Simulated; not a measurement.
InSb:
```xyz
2
Lattice="-2.1110 2.1766 3.0287 2.1110 -2.1766 3.0287 2.1110 2.1766 -3.0287" Properties=species:S:1:pos:R:3 pbc="T T T"
In     0.0000     0.0000     0.0000
Sb     0.0000     0.0000     3.0287
```

Relaxed with r²SCAN+D4.

Task: Map the electron localisation function on the plane through (0.000, 0.000, 0.000) spanned by u = [1, 0, 0] and v = [0, 1, 0] in lattice vectors, from the unnamed program at the r²SCAN+D4 level (PAW).

Result: x is the fraction of u, y of v (the angle between them is 90°; rows are the nearest grid lines); atoms in the plane: In at (0.00, 0.00), Sb at (0.50, 0.50).
```
|0002433332112333342000|
|0002433432222343342000|
|0013434554444554343100|
|2234345677777765434322|
|4443357899889997543444|
|3334579998778999754333|
|3345799976666799975433|
|3456899765445679996543|
|3357997642112467997533|
|2247986521001256897422|
|1247876410000146787421|
|1247876410000146787421|
|2247986521001256897422|
|3357997642112467997533|
|3456999765445679986543|
|3345799976666799975433|
|3334579998778999754333|
|4443457999889987533444|
|2234345677777765434322|
|0013434554444554343100|
|0002433432222343342000|
|0002433332112333342000|
```
Scale: ten equal steps from 0.001 (start of '0') to 0.605 (end of '9'), in the order '0123456789'; x runs from 0.000 to 1.00, y from 0.000 (bottom) to 1.00 (top).

The density is the valence pseudo-density with augmentation charge, so density and ELF within about 1 Å of a nucleus are not all-electron values.

Space group Immm (nearly rock salt). The start of the workflow was typed in or built on a structure type; the Crystallography Open Database copy checked does not list it. It is not the phase usual at ambient conditions (space group No. 216). The cell lies within 0.15 Å of space group Fm-3m (rock salt), so the lower symmetry may be a remainder of the relaxation. The cell keeps a stress of up to 0.2 GPa. Symmetry was held in the r²SCAN+D4 relaxation; its stability against distortions is not shown here. Spin–orbit coupling is left out wherever it is not named.

Potentials: the earlier of the program's two PAW sets. The files were generated under PBE; for other functionals the program regenerates the frozen cores, and for LDA and PBEsol the local potential too.
